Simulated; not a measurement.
## GaP: computed property card

GaP:
```xyz
4
Lattice="3.8817 0.0000 0.0000 -1.9409 3.3617 0.0000 0.0000 0.0000 6.3953" Properties=species:S:1:pos:R:3 pbc="T T T"
Ga     1.9409     1.1206     3.1974
Ga     0.0000     2.2411     6.3951
P      1.9409     1.1206     5.5898
P      0.0000     2.2411     2.3921
```

Space group P6_3mc (No. 186), wurtzite; conventional cell a = b = 3.882 Å, c = 6.395 Å, α = β = 90.00°, γ = 120.00°.

Method: the unnamed program at the PBE level (PAW). Geometry: relaxed at this level of theory. Other levels are named where they apply.

### Cell and energy

- Volume per atom: 20.86 Å³
- Density: 4.01 g/cm³
- Formation energy from the elements (no fitted shifts): -41 kJ/mol of atoms

### Electronic structure

* **Band gap**: 1.29 eV (direct)
* **Valence-band maximum**: at Γ
* **Conduction-band minimum**: at Γ
* **Electron effective mass**: 0.13, 0.13, 1.1 mₑ (principal values)
* **Hole effective mass, band 1 of 2 at the edge**: 0.98 along x, 0.94 along z (mₑ)
* **Hole effective mass, band 2 of 2 at the edge**: 0.097 along x, 0.94 along z (mₑ)

### Mechanics

- Bulk modulus (Birch–Murnaghan fit): 76.3 GPa
- Pressure derivative B′: 4.5

The first step of the workflow began from a Materials Project structure, measured or hypothetical; the Crystallography Open Database copy checked does not list it. It is not the phase usual at ambient conditions (space group No. 216). The PBE relaxation kept the symmetry of its start; its stability against distortions is not shown here. The references are the lowest solids computed at this level, not always the standard phases. Spin–orbit coupling is left out wherever it is not named.

Potentials: the later of the program's two PAW sets.
